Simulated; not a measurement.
Values for one crystal, relaxed and computed with DFT-PBE with PAW potentials; other levels are named.

- Volume per atom: 14.19 Å³
- Electronic character: metallic (no gap)
- Bulk modulus (Birch–Murnaghan fit): 125 GPa
- Pressure derivative B′: 5.1
- Formation energy from the elements (no fitted shifts): -0.55 eV/atom
- Density of states at the Fermi level: 0.46 states/eV per atom (mean over ±0.08 eV)
- Gap with spin–orbit coupling: none (metallic)

### Question
Pick the material that matches.
(A) TeO3, ReO3 type
(B) TeW, CsCl type
(C) CdTe, rock salt
(D) NbO3, ReO3 type

### Answer
A, TeO3, ReO3 type

Space group Pm-3m (ReO3 type). The start of the workflow was typed in or built on a structure type; neither database checked (COD, Materials Project) lists it. COD files the formula under space group No. 167. Whether it is the stable phase at ambient conditions was not checked. Symmetry was held in the PBE relaxation; its stability against distortions is not shown here. The references are the lowest solids computed at this level, not always the standard phases (solids in place of the gases). Scalar-relativistic: spin–orbit coupling is off unless named, which matters more the heavier the elements.

Potentials: the earlier of the program's two PAW sets.
